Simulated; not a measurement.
InSe:
```
CELL_PARAMETERS angstrom
      4.02826     0.00000     0.00000
     -2.01413     3.48858     0.00000
      0.00000     0.00000    16.98939
ATOMIC_POSITIONS crystal
  In 0.00000 0.00000 0.58208
  In 0.00000 0.00000 0.41792
  In 0.33333 0.66667 0.91792
  In 0.33333 0.66667 0.08208
  Se 0.66667 0.33333 0.84365
  Se 0.66667 0.33333 0.15635
  Se 0.33333 0.66667 0.65634
  Se 0.33333 0.66667 0.34366
```

Relaxed with r²SCAN+D4.

Give charges and volumes of the independent atoms from Bader basins, DFT-r²SCAN+D4 with PAW potentials.



```csv
atom,Bader charge (e),Bader volume (Å³)
In1,+0.77,24.7
In3,+0.77,24.6
Se5,-0.77,35.1
Se7,-0.77,34.9
```

Space group P-6m2. The first step of the workflow began from a Materials Project structure, measured or hypothetical; the Crystallography Open Database copy checked does not list it. It is not the phase usual at ambient conditions (space group No. 194). Symmetry was held in the r²SCAN+D4 relaxation; its stability against distortions is not shown here.

Potentials: the later of the program's two PAW sets.
